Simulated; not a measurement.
The relaxed structure here is a generated cell of Sn: the first start was made by placing the elements on the sites of a structure type, and the end was not matched to a known phase here, so it may be hypothetical. Known forms of Sn include space group No. 141, 227.

One stationary structure of Sn. Space group P6/mmm (No. 191), AFLOW prototype A_hP1_191_a (A_f, as in Sn). Level of theory: r2SCAN (plane waves to 500 eV, PAW, scalar-relativistic).

```cif
data_Sn
_chemical_formula_sum 'Sn1'
_space_group_name_H-M_alt 'P6/mmm'
_space_group_IT_number 191
_space_group_name_Hall '-P 6 2'
_cell_length_a 3.23690
_cell_length_b 3.23690
_cell_length_c 3.04486
_cell_angle_alpha 90.000
_cell_angle_beta 90.000
_cell_angle_gamma 120.000
loop_
_atom_site_label
_atom_site_type_symbol
_atom_site_symmetry_multiplicity
_atom_site_Wyckoff_symbol
_atom_site_fract_x
_atom_site_fract_y
_atom_site_fract_z
_atom_site_occupancy
Sn1 Sn 1 b 0.00000 0.00000 0.50000 1
```

| Quantity | Value |
|---|---|
| Volume per atom | 27.63 Å³ |
| Density | 7.13 g/cm³ |
| Band gap | no gap (metallic) |
| Density of states at the Fermi level | about 0.42 states/eV/atom (0.05 eV Fermi–Dirac broadening, 17×17×15 k-mesh) |
| Shortest distances | Sn–Sn 3.04 Å |
| k-mesh | 17×17×15 |

No spin polarisation in the result.

The run could not lose the symmetry of its start; a randomly shaken copy of 2 atoms returns to this structure.
